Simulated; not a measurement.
Ga₂O₃ (La2O3 or Ni2Al3 type, P-3m1), DFT-PBEsol with PAW potentials, all energies at zero smearing, with the estimated change up to a 700 eV cutoff added, with one set of potentials and settings (totals compare only within such a set). Cell of 5 atoms (2 Ga, 3 O): -9170.191 eV.

| element | reference phase | E (eV/atom) |
|---|---|---|
| Ga | Cmce, 4 atoms in the cell | -3743.2073 |
| O | C2/m, 4 atoms in the cell, spin-polarised | -558.3609 |

Formation energy per atom, worked out: (-9170.191 − 2×(-3743.2073) − 3×(-558.3609))/5 = -1.739 eV/atom (-168 kJ per mol of atoms), at 0 K, without zero-point energy or fitted corrections.

A made-up cell: these elements were put on the sites of a structure type; neither database checked (COD, Materials Project) lists it. It is not the phase usual at ambient conditions (space group No. 12, 167). The PBEsol relaxation kept the symmetry of its start. At this level the phase is dynamically unstable (imaginary phonons). The references are the lowest solids computed at this level, not always the standard phases (solids in place of the gases).

Potentials: the earlier of the program's two PAW sets. The files were generated under PBE; for other functionals the program regenerates the frozen cores, and for LDA and PBEsol the local potential too.
